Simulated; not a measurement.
An input:

Input:
```yaml
crystal:
  lattice:
    - [-3.3047811779, 3.3047811779, 2.6359929718]
    - [3.3047811779, -3.3047811779, 2.6359929718]
    - [3.3047811779, 3.3047811779, -2.6359929718]
  atoms:
    - { symbol: Hf, position: [0.8449438714, 0.6550561286, 0.5] }
    - { symbol: Hf, position: [0.1550561286, 0.3449438714, 0.5] }
    - { symbol: Hf, position: [0.6550561286, 0.1550561286, 0.8101122572] }
    - { symbol: Hf, position: [0.3449438714, 0.8449438714, 0.1898877428] }
    - { symbol: Ge, position: [0.75, 0.75, 0.0] }
    - { symbol: Ge, position: [0.25, 0.25, 0.0] }
kpoints:
  mp_grid: { grid: [10, 10, 10] }
  band_path:
    path:
      - [[0.0, 0.0, 0.0], [0.0, 0.0, 0.5], [-0.5, 0.5, 0.5], [0.0, 0.0, 0.0], [0.4090534478, 0.4090534478, -0.4090534478]]  # Γ-X-M-Γ-Z
      - [[-0.4090534478, 0.5909465522, 0.4090534478], [-0.5, 0.5, 0.5]]  # Z_0-M
      - [[0.0, 0.0, 0.5], [0.25, 0.25, 0.25], [0.0, 0.5, 0.0], [0.0, 0.0, 0.0]]  # X-P-N-Γ
    npoints: 14
hamiltonian:
  xc: r2scan
  pseudopotentials: { kind: paw }
scf:
  n_extra_bands: 12
  convergence: { dr2_threshold: 0.0000000001 }
  occupations: { method: gaussian, width: 0.05 }
checkpoint: { write: metal.run }
output:
  forces: true
  stress: true
  eigenvalues: true
  cutoff_correction: 700 eV
  dos:
    e_range: [-15.0, 12.0]
    de: 0.05
    nscf_kmesh: { grid: [15, 15, 15] }
    projected: { site_lists: { cell: [Ge, Hf] } }
```

Q: How many symmetry operations and irreducible k-points will the run report?

A: 16 operations, 102 of 1000 k-points.

Q: With a cutoff of 500 eV, how many plane waves at Γ?

A: 2913.

It took roughly 4 core-minutes on shared server cores.

Space group I4/mcm. The first step of the workflow began from a Materials Project structure, measured or hypothetical; the Crystallography Open Database copy checked does not list it. Its standing as an ambient phase is unchecked. Symmetry was held in the r²SCAN relaxation; its stability against distortions is not shown here. The run is not spin-polarised. Scalar-relativistic: spin–orbit coupling is off unless named, which matters more the heavier the elements.

Potentials: the later of the program's two PAW sets.

The program is a plane-wave DFT code.
